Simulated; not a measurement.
**SnTeSe: balancing the decomposition**

All numbers below come from DFT PBE, scalar-relativistic, plane waves, PAW. Settings: cutoff 420 eV, Γ-centred meshes spaced at most about 0.3 Å⁻¹, and about 0.25 Å⁻¹ or finer for metals (2π included), Gaussian smearing. No spin polarisation.

Energies over the elements count from the elements' standard structures at the same level, with no fitted energy shifts. The references include grey tin.

All energies are static (0 K, no zero-point motion). Weakly bound directions are ill-defined at this level, which has no dispersion term (SnSe Pnma). Spin–orbit coupling, which can matter for Te, is left out. The reference forms of Se and Te are held partly by dispersion forces, which this level lacks.

A trial structure of SnTeSe (reached from: CeCuSi type (P6_3/mmc); relaxed: space group P6_3/mmc (No. 194), a = 5.546 Å, c = 6.015 Å) has a formation energy of 0.030 eV/atom. It holds Te–Te chains (shortest 3.01 Å). At its composition the lowest mixture among the elements and 9 reference phases computed alike (others may be missing) consists of these:

```json
{"phase": "Te (solid)", "source": "element", "ΔE_f (eV/atom)": "0.000"}
{"phase": "SnSe (Pnma)", "source": "COD", "ΔE_f (eV/atom)": "-0.439"}
```

Question: Write the balanced decomposition and find its energy per atom, per formula unit and per mole of formula units.

Answer: Balancing Sn, Te and Se gives SnTeSe → Te + SnSe. The left side holds 3 atoms, and the products take 1/3 (Te) and 2/3 (SnSe) of them. The mixture therefore lies at 1/3 × (0.000) + 2/3 × (-0.439) = -0.293 eV/atom. The reaction energy is -0.293 − (0.030) = -0.323 eV/atom. Times 3 atoms that is -0.969 eV per SnTeSe, and times 96.485 it is -93 kJ per mole of SnTeSe. Decomposition is downhill, so the trial structure is unstable against this mixture.
